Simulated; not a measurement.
# Is this Mg₂BeS₅ stable against decomposition?

Theory: DFT PBE, scalar-relativistic, plane waves, PAW. All cells share a 420 eV cutoff and Γ-centred k meshes spaced about 0.3 Å⁻¹ or finer (0.25 for metals, 2π included). No spin polarisation.

Formation energies are uncorrected and refer to the elements' standard structures at the same level.

All energies are static (0 K, no zero-point motion). The reference form of S is held partly by dispersion forces, which this level lacks.

The competitors are the elements and 8 reference phases of this chemical system (from databases or known types: BeS, MgBe, MgBe13, MgBe3, MgBeS2, MgS, MgS2, MgS3), relaxed at the same level; other known phases may be missing.

The candidate was reached from: a relaxed cell, shaken at random and relaxed again.

```
Mg Be S
1.0
     3.62334    0.00000    0.00000
    -0.02551    3.76226    0.00000
    -1.64706   -0.03526   10.90503
Mg Be S
2 1 5
Cartesian
  2.9969 3.6870 2.4373
  1.3922 3.5029 8.4655
  -0.4192 2.2050 10.8592
  3.0369 3.3344 0.0136
  -0.4045 1.5695 8.7033
  1.4235 3.0566 5.8116
  1.2049 1.7570 2.2334
  -0.6690 0.3778 5.0963
```

The lowest competing mixture at this composition:

```
phase      space group         source  share of atoms  ΔE_f (eV/atom)
    S                -        element          0.2500         -0.0011
  BeS  F-43m (No. 216)            COD          0.2500          -1.070
  MgS  Fm-3m (No. 225)  textbook type          0.5000          -1.444
```

The lowest database cell of S (-0.0011) lies slightly below the reference, hence the non-zero entry.

Problem. What are the hull's energy here, the candidate's formation energy and its margin?

Solution. The hull lies at -0.990 eV/atom, the weighted sum of the last column. The candidate has -0.720 eV/atom, which is 0.27 eV/atom above it. The candidate matches no cell in the subsets of the Crystallography Open Database and the Materials Project at hand. A phase this far over the hull is unlikely to be made. It holds S–S pairs (shortest 1.99 Å).
